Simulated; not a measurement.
NiRuN2 (R-3m) was relaxed and computed twice (plane waves, PAW), once with PBE and once with PBEsol.

|  | run 1 | run 2 |
|---|---|---|
| cell | a = b = 2.760 Å, c = 18.267 Å, α = β = 90.00°, γ = 120.00° | a = b = 2.8164 Å, c = 18.3164 Å, α = β = 90.00°, γ = 120.00° |
| ΔH_f (eV/atom) | 0.40 | 0.52 |

Question: Which run used which functional?

Answer: Run 1 is PBEsol, run 2 is PBE.

Typed or built starts, not in the databases checked: NiRuN2, R-3m (Ru on 3b, Ni on 3a, N on 6c). Began spin-polarised and lost the moments: NiRuN2, R-3m (Ru on 3b, Ni on 3a, N on 6c) with PBEsol; NiRuN2, R-3m (Ru on 3b, Ni on 3a, N on 6c) with PBE. All cells were relaxed under the symmetry of their starts (and spin orders); stability against distortions was not tested throughout. Spin–orbit coupling is left out wherever it is not named.

Potentials: the later of the program's two PAW sets.

The program is a plane-wave DFT code.

Formation energies count from the lowest solids of the elements computed at the same level, not from gases.
